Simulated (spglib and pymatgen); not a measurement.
Space group P6/mmm (No. 191); a = 3.133 Å, b = 3.133 Å, c = 3.479 Å, α = 90.00°, β = 90.00°, γ = 120.00°

```tsv
atom	site	symmetry	x	y	z
Hf	1a	6/mmm	0.0000	0.0000	0.0000
B	2d	-6m2	0.3333	0.6667	0.5000
```

Describe the stacking of atomic layers parallel to (100) and the surface mesh of an ideal cut.

Surface mesh 3.133 Å × 3.479 Å, angle 90.0°, area 10.90 Å². The stacking repeats (up to a lateral shift) every 2.713 Å. Layers (atoms within 0.1 Å grouped), per mesh:

```tsv
layer	height (Å)	atoms	gap to next (Å)
1	0.00	B	0.90
2	0.90	Hf	0.90
3	1.81	B	0.90
```

The structure is the DFT-relaxed one (GGA, GGA+U or r2SCAN) of Materials Project entry mp-1994. Worked out with spglib and pymatgen to 0.01 Å.
